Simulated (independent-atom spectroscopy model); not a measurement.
# Angle-resolved photoemission from 0.46 nm Cr on SiO₂

Calculated: angle-resolved photoelectron peak ratio of a uniform film on a substrate, with effective attenuation lengths from TPP-2M inelastic mean free paths (nominal band gaps) corrected for elastic scattering by the single-scattering albedo, Dirac-Hartree-Slater cross sections, magic-angle geometry in the dipole approximation. Angles are from the surface normal. Film Cr (6.37 g/cm³) on SiO₂ (2.2 g/cm³), photon energy 1253.6 eV, peaks Cr 2p3/2 (film) and O 1s (substrate).

Attenuation lengths: 1.05 nm for the film peak in the film, 1.10 nm for the substrate peak in the film and 2.05 nm in the substrate.

The ratio is R = R∞·[1 − exp(−d/(L_f cos θ))]/exp(−d/(L_s cos θ)), with L_f and L_s the first two lengths and R∞ = 2.261 the ratio of the bulk signals, which holds the third.

```tsv
emission angle (°)	film/substrate ratio
0	1.22
10	1.25
20	1.32
30	1.46
40	1.70
45	1.89
50	2.15
55	2.51
```
